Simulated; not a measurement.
CdBr2:
```
CELL_PARAMETERS angstrom
      2.00734     1.15894    13.13023
     -2.00734     1.15894    13.13023
      0.00000    -2.31788    13.13023
ATOMIC_POSITIONS crystal
  Cd 0.00000 0.00000 0.00000
  Cd 0.50000 0.50000 0.50000
  Br 0.20629 0.20629 0.20629
  Br 0.79371 0.79371 0.79371
  Br 0.62704 0.62704 0.62704
  Br 0.37296 0.37296 0.37296
```

Relaxed with r²SCAN. Special points in fractions of this cell's reciprocal vectors: Γ (0.000, 0.000, 0.000); T (0.500, 0.500, 0.500); H2 (0.828, 0.172, 0.500); H0 (0.500, -0.172, 0.172); L (0.500, 0.000, 0.000); S0 (0.336, -0.336, 0.000); S2 (0.664, 0.000, 0.336); F (0.500, 0.000, 0.500).

Question: List the band energies nearest the valence-band maximum at these points for the unnamed program at the r²SCAN level (PAW).

Answer: In eV from the valence-band maximum; about four levels below and three above (degenerate sets whole), none deeper than 8.9 eV; points with the same levels are listed once.

| k | below | above |
|---|---|---|
| Γ | -0.08 -0.08 0.00 0.00 | 3.52 4.51 6.03 |
| T | -0.04 -0.04 -0.03 -0.03 | 4.00 4.01 6.07 |
| H2 | -0.55 -0.53 -0.32 -0.29 | 4.96 4.99 7.94 |
| L | -0.30 -0.25 -0.15 -0.15 | 4.32 4.34 6.80 |
| S0 | -0.54 -0.54 -0.31 -0.30 | 4.96 4.99 7.95 7.96 |
| F | -0.45 -0.23 -0.18 -0.07 | 4.24 4.48 6.58 |

Space group R-3m. The first step of the workflow began from a Materials Project structure, measured or hypothetical; the Crystallography Open Database files this formula in space group No. 166, but the cells were not matched. Its standing as an ambient phase is unchecked. Symmetry was held in the r²SCAN relaxation; whether a distortion lowers the energy is not shown. A crystal of weakly bound layers computed without a dispersion correction: the cell and the soft elastic constants depend strongly on that. Scalar-relativistic: spin–orbit coupling is off unless named, which matters more the heavier the elements.

Potentials: the later of the program's two PAW sets.
